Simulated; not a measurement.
In plane-wave PAW r²SCAN, AlN in the rock salt structure (Fm-3m) relaxes to a = 4.038 Å. Al has 6 nearest neighbours from 2.02 Å (octahedral); N has 6 nearest neighbours from 2.02 Å (octahedral). Its formation energy from the elements is -140 kJ/mol of atoms, with no fitted shifts.

The Kohn–Sham gap is 5.52 eV (indirect). The valence maximum lies at Γ and the conduction minimum at X (3 equivalent valleys). The screened hybrid HSE06 puts the gap at 6.08 eV. The electron mass is 0.34, 0.34, 0.57 mₑ (principal values).

An equation-of-state fit gives a bulk modulus of 276 GPa. The relaxed-ion elastic constants in GPa are C11 = 467, C12 = 181, C44 = 339. The elastic constants imply a Debye temperature near 1230 K. Perturbation theory gives ε∞ = 4.75. Letting the ions move raises it to ε0 = 17.9. Born charges are Al +2.97, N -2.97 e. The phonon dispersion is stable (no imaginary branch). Without the LO–TO term the highest mode at Γ lies at 466 cm^-1. Bader charges are Al +2.54, N -2.54 e.

This is a known high-pressure phase of the composition, computed here at zero pressure and temperature. The r²SCAN relaxation kept the symmetry of its start. The references are the lowest solids computed at this level, not always the standard phases (solids in place of the gases).

Potentials: the later of the program's two PAW sets.
